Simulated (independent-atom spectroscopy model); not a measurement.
## Neutron scattering length density of BrF₅

Material: BrF₅, density 3.282 g/cm³ (from a DFT-relaxed cell). Calculated from tabulated bound coherent scattering lengths (real part) and cross sections, with absorption scaled as 1/v; nuclear scattering only.

Input settings:

```yaml
task: "neutron"
elements: ["Br", "F"]
counts: [1, 5]
density: 3.282   # g/cm^3
wavelength: 1.798   # A
hydrogen: "none present"
```

Wavelength 1.798 Å.

* Scattering length density: 3.96 × 10⁻⁶ Å⁻²
* Critical q: 0.0141 Å⁻¹
* Absorption coefficient: 0.0785 cm⁻¹
* Incoherent coefficient: 0.00118 cm⁻¹
* N × coherent cross section (no crystal structure): 0.292 cm⁻¹
* 1/e length, absorption and incoherent: 125 mm
* X-ray scattering length density at Cu Kα (rₑNΣf₁, Henke): 25.4 × 10⁻⁶ Å⁻²
